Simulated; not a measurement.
Relaxed-ion elastic tensor of As in space group P6_3/mmc (No. 194; As on 4f) in GPa (Voigt order), DFT-PBEsol with PAW potentials; density 4.92 g/cm³, 25.29 Å³ per atom.

```
78.6  93.1   3.3   0.0   0.0   0.0
93.1  78.6   3.3   0.0   0.0   0.0
 3.3   3.3  83.4   0.0   0.0   0.0
 0.0   0.0   0.0  13.3   0.0   0.0
 0.0   0.0   0.0   0.0  13.3   0.0
 0.0   0.0   0.0   0.0   0.0  -7.3
```

Is the crystal mechanically stable?

No: the smallest eigenvalue of C is -14.5 GPa.

A made-up cell: these elements were put on the sites of a structure type; neither database checked (COD, Materials Project) lists it. It is not the phase usual at ambient conditions (space group No. 166). Symmetry was held in the PBEsol relaxation. At this level the phase is mechanically unstable. As this level gives no gap, shear constants depend on the k-mesh and smearing (Fermi–Dirac, 0.1 eV here).

Potentials: the earlier of the program's two PAW sets. The files were generated under PBE; for other functionals the program regenerates the frozen cores, and for LDA and PBEsol the local potential too.
